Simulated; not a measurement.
C as the 4H polytype of diamond, space group P6_3/mmc (No. 194; C on 4e, C on 4f) at seven volumes, PBEsol (plane waves, PAW), shape and atoms relaxed at each. One row is withheld.

```csv
V (Å³/atom),P (GPa),gap on the k-mesh (eV)
5.110,50.44,4.68
5.279,31.21,4.60
5.447,?,?
5.616,0.00,4.45
5.784,-12.61,4.38
5.953,-23.57,4.32
6.121,-33.09,4.25
```

Problem. Fit the shown pressures and predict the withheld one.

Solution. P = (3/2)B₀(x^(7/2) − x^(5/2))[1 + (3/4)(B′ − 4)(x − 1)] with x = (V₀/V)^(2/3). Least squares on the six rows gives V₀ = 5.616 Å³/atom, B₀ = 450 GPa, B′ = 3.65. At V = 5.447, x = 1.0206 and P = 14.54 GPa. The run itself gave 14.51 GPa.

Problem. Do the same for the gap.

Solution. A parabola in y = ln(V/V₀) gives E_g = 4.45 + (-2.4)y + (1)y² eV; at y = -0.0306 that is 4.52 eV. The run gave 4.53 eV.

The workflow started from a Materials Project entry (that database holds measured and hypothetical structures alike). Graphite and lonsdaleite (2H diamond) share this space group but are other structures. The PBEsol relaxation kept the symmetry of its start; its stability against distortions is not shown here.

Potentials: the later of the program's two PAW sets.
